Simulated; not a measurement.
TiC (rock salt)

```
TiC
1.0
    0.00000     4.29324     4.29324
    2.14662     0.00000     2.14662
    2.14662     2.14662     0.00000
Ti C
2 2
Direct
  0.00000   0.00000   0.00000
  0.50000   0.00000   0.00000
  0.25000   0.50000   0.50000
  0.75000   0.50000   0.50000
```

The atoms are displaced by Q × the pattern below (from a DFPT mode at L = (0.5, 0.0, 0.0), largest move 1; Q in Å), at fixed cell. (q is in reciprocal vectors of the primitive cell; the cell shown is doubled to hold the pattern.)

| atom | x | y | z |
|---|---|---|---|
| C3 | -0.577 | 0.577 | 0.577 |
| C4 | 0.577 | -0.577 | -0.577 |

Atoms not listed stay in place.

These are PBEsol (plane waves to 420 eV, PAW, scalar-relativistic) values and carry that method's errors. k mesh 19×19×19 (Γ-centred), Fermi-Dirac smearing 0.05 eV. With partly filled bands, energies and forces of such displacements shift with the k mesh and the smearing. The relaxation of TiC began in Pnma and ended in this group. TiC is run without spin polarisation. TiC was relaxed with its symmetry unable to fall.

At one point of the scan the forces (eV/Å) are:

```
atom      Fx      Fy      Fz
----  ------  ------  ------
Ti1    0.000   0.000   0.000
Ti2    0.000   0.000   0.000
C3    -1.622   1.622   1.622
C4     1.622  -1.622  -1.622
```

Q: Which point is it?
(A) Q = -0.120 Å
(B) Q = -0.150 Å
(C) Q = -0.090 Å
(D) Q = -0.030 Å

A: A, Q = -0.120 Å

(For displaced atoms, the force is minus the slope of the energy, and its curvature is a force constant, which sets phonon frequencies.)
